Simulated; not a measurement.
Geometry optimisation: input, command and trajectory.

```yaml
crystal:
  lattice:
    - [4.9695543712, 0.0, 0.0]
    - [-2.4847771856, 4.303760331, 0.0]
    - [0.0, 0.0, 8.6819341953]
  atoms:
    - { symbol: K, position: [0.3333333333, 0.6666666667, 0.25] }
    - { symbol: K, position: [0.6666666667, 0.3333333333, 0.75] }
    - { symbol: Ti, position: [0.0, 0.0, 0.25] }
    - { symbol: Ti, position: [0.0, 0.0, 0.75] }
    - { symbol: Ti, position: [0.3333333333, 0.6666666667, 0.5833] }
    - { symbol: Ti, position: [0.6666666667, 0.3333333333, 0.0833] }
    - { symbol: Ti, position: [0.3333333333, 0.6666666667, 0.9167] }
    - { symbol: Ti, position: [0.6666666667, 0.3333333333, 0.4167] }
basis:
  ecutwfc: 420
kpoints:
  mp_grid: { grid: [6, 6, 2] }
hamiltonian:
  xc: pbe
scf:
  occupations: { method: gaussian, width: 0.1 }
  lower_state_search: "off"
output:
  forces: true
  stress: true
  eigenvalues: true
relax:
  adjacent_minimum: "off"
  f_tol: 0.04
  max_steps: 70
  cell: { stress_tol: 0.4 }
```

```bash
dft run input.yaml --threads 1 --pin off --max-ram 2560MiB --backend cpu --events-out ev --progress --plain --runs-dir out
```

Theory: DFT PBE, scalar-relativistic, plane waves, PAW.

Of 5 frames 5 are shown, positions in Å and forces in eV/Å; the SCF threshold varies from step to step. Steps run on the plane waves of an earlier cell, with a Pulay correction in the pressure. The basis is chosen afresh for the last frame, the zero of the energies, and at times for earlier ones too; energy and pressure step there, also at an unchanged geometry.

```xyz
8
Lattice="4.9696 0.0000 0.0000 -2.4848 4.3038 0.0000 0.0000 0.0000 8.6819" Properties=species:S:1:pos:R:3:forces:R:3 pbc="T T T" step=1 free_energy_over_end_meV_per_atom=48.78 pressure_GPa=-2.94
K     0.0000    2.8692    2.1705    0.0000    0.0000    0.0000
K     2.4848    1.4346    6.5115    0.0000    0.0000    0.0000
Ti    0.0000    0.0000    2.1705    0.0000    0.0000    0.0000
Ti    0.0000    0.0000    6.5115    0.0000    0.0000    0.0000
Ti    0.0000    2.8692    5.0642    0.0000    0.0000    0.7849
Ti    2.4848    1.4346    0.7232    0.0000    0.0000    0.7849
Ti    0.0000    2.8692    7.9587    0.0000    0.0000   -0.7849
Ti    2.4848    1.4346    3.6178    0.0000    0.0000   -0.7849
8
Lattice="4.9372 0.0000 0.0000 -2.4686 4.2757 0.0000 0.0000 0.0000 8.2658" Properties=species:S:1:pos:R:3:forces:R:3 pbc="T T T" step=2 free_energy_over_end_meV_per_atom=7.07 pressure_GPa=0.81
K     0.0000    2.8505    2.0665    0.0000    0.0000    0.0000
K     2.4686    1.4252    6.1994    0.0000    0.0000    0.0000
Ti    0.0000    0.0000    2.0665    0.0000    0.0000    0.0000
Ti    0.0000    0.0000    6.1994    0.0000    0.0000    0.0000
Ti    0.0000    2.8505    4.9299    0.0000    0.0000   -0.2059
Ti    2.4686    1.4252    0.7970    0.0000    0.0000   -0.2059
Ti    0.0000    2.8505    7.4688    0.0000    0.0000    0.2059
Ti    2.4686    1.4252    3.3359    0.0000    0.0000    0.2059
8
Lattice="5.0000 0.0000 0.0000 -2.5000 4.3301 0.0000 0.0000 0.0000 8.1285" Properties=species:S:1:pos:R:3:forces:R:3 pbc="T T T" step=3 free_energy_over_end_meV_per_atom=0.74 pressure_GPa=0.02
K     0.0000    2.8868    2.0321    0.0000    0.0000    0.0000
K     2.5000    1.4434    6.0964    0.0000    0.0000    0.0000
Ti    0.0000    0.0000    2.0321    0.0000    0.0000    0.0000
Ti    0.0000    0.0000    6.0964    0.0000    0.0000    0.0000
Ti    0.0000    2.8868    4.8338    0.0000    0.0000   -0.0455
Ti    2.5000    1.4434    0.7696    0.0000    0.0000   -0.0455
Ti    0.0000    2.8868    7.3589    0.0000    0.0000    0.0455
Ti    2.5000    1.4434    3.2947    0.0000    0.0000    0.0455
8
Lattice="5.0304 0.0000 0.0000 -2.5152 4.3565 0.0000 0.0000 0.0000 7.9943" Properties=species:S:1:pos:R:3:forces:R:3 pbc="T T T" step=4 free_energy_over_end_meV_per_atom=-0.13 pressure_GPa=0.03
K     0.0000    2.9043    1.9986    0.0000    0.0000    0.0000
K     2.5152    1.4522    5.9957    0.0000    0.0000    0.0000
Ti    0.0000    0.0000    1.9986    0.0000    0.0000    0.0000
Ti    0.0000    0.0000    5.9957    0.0000    0.0000    0.0000
Ti    0.0000    2.9043    4.7480    0.0000    0.0000    0.0230
Ti    2.5152    1.4522    0.7509    0.0000    0.0000    0.0230
Ti    0.0000    2.9043    7.2433    0.0000    0.0000   -0.0230
Ti    2.5152    1.4522    3.2462    0.0000    0.0000   -0.0230
8
Lattice="5.0304 0.0000 0.0000 -2.5152 4.3565 0.0000 0.0000 0.0000 7.9943" Properties=species:S:1:pos:R:3:forces:R:3 pbc="T T T" step=5 free_energy_over_end_meV_per_atom=0.00 pressure_GPa=0.03
K     0.0000    2.9043    1.9986    0.0000    0.0000    0.0000
K     2.5152    1.4522    5.9957    0.0000    0.0000    0.0000
Ti    0.0000    0.0000    1.9986    0.0000    0.0000    0.0000
Ti    0.0000    0.0000    5.9957    0.0000    0.0000    0.0000
Ti    0.0000    2.9043    4.7480    0.0000    0.0000    0.0228
Ti    2.5152    1.4522    0.7509    0.0000    0.0000    0.0228
Ti    0.0000    2.9043    7.2433    0.0000    0.0000   -0.0228
Ti    2.5152    1.4522    3.2462    0.0000    0.0000   -0.0228
```

The start puts this composition into another compound's structure type, which needn't suit it. At the end the space group is P6_3/mmc (tolerance 0.05 Å).

It took 33 s on 1 thread of Intel(R) Xeon(R) 6975P-C (Granite Rapids), with other jobs on the host, peak memory 0.51 GiB.

The k mesh is coarse.